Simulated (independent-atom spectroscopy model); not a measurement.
## CeCoSi: X-ray fluorescence

Material: CeCoSi, density 6.807 g/cm³ (from a DFT-relaxed cell). Calculated with the Sherman equation for a thick sample under monochromatic light: primary fluorescence only, ideal detector. Only a fixed set of main lines is modelled (Kα, Kβ; from Sc Lℓ, Lη, Lα, Lβ1-4,6,15, Lγ1-3; from Gd Mα and Mβ, which are rough), and Siegbahn partners within 80 eV are merged at their weighted mean. Lines under 1 keV or 0.3 % are left out.

Conditions: 59.54 keV photons, incidence 45°, take-off 45° from the surface.

| energy (keV) | assignment | relative intensity | depth (μm) |
| --- | --- | --- | --- |
| 4.838 | Ce Lα1,2 | 0.61 | 3.9 |
| 5.263 | Ce Lβ1 | 0.40 | 4.8 |
| 34.279 | Ce Kα2 | 53.7 | 81 |
| 34.720 | Ce Kα1 | 100.0 | 82 |
| 39.170 | Ce Kβ3 | 11.8 | 95 |
| 39.258 | Ce Kβ1 | 22.9 | 95 |
| 40.230 | Ce Kβ2 | 7.8 | 98 |

The depth is the 1/e sampling depth of each line in this geometry.

No peak is listed for Co, Si: its lines are not excited, lie outside the range or fall under the cut.
